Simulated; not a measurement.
Values for one crystal, relaxed and computed with LDA in a plane-wave PAW code; other levels are named.

- Volume per atom: 17.90 Å³
- Electronic character: metallic (no gap)
- Poisson's ratio: 0.19
- Elastic constants (relaxed ions, GPa): C11 = 193, C12 = 35.2, C13 = 14.0, C14 = -8.1, C33 = 59.7, C44 = 23.0
- Bulk modulus (Birch–Murnaghan fit): 44.7 GPa
- Formation energy from the elements (no fitted shifts): -1.14 eV/atom
- Zone-centre stability: no imaginary mode at Γ

Pick the material that matches.
A) TaS2, CdI2 type
B) TaN, P-6m2 (Ta on 1b, N on 1e)
C) TaN, P-62m (Ta on 1a, Ta on 2d, N on 3f)
D) TaN, rock salt

A, TaS2, CdI2 type

Space group P-3m1 (CdI2 type). This is a known high-temperature phase of the composition, computed here at zero pressure and temperature. The cell was relaxed with LDA under the symmetry of its start. No spin polarisation was allowed. A crystal of weakly bound layers computed without a dispersion correction: the cell and the soft elastic constants depend strongly on that. With an odd number of electrons in the cell and no spin polarisation, the count alone makes it a metal. As this level gives no gap, shear constants depend on the k-mesh and smearing (Fermi–Dirac, 0.1 eV here). The references are the lowest solids computed at this level, not always the standard phases. Spin–orbit coupling is left out wherever it is not named.

Potentials: the earlier of the program's two PAW sets. The files were generated under PBE; for other functionals the program regenerates the frozen cores, and for LDA and PBEsol the local potential too.
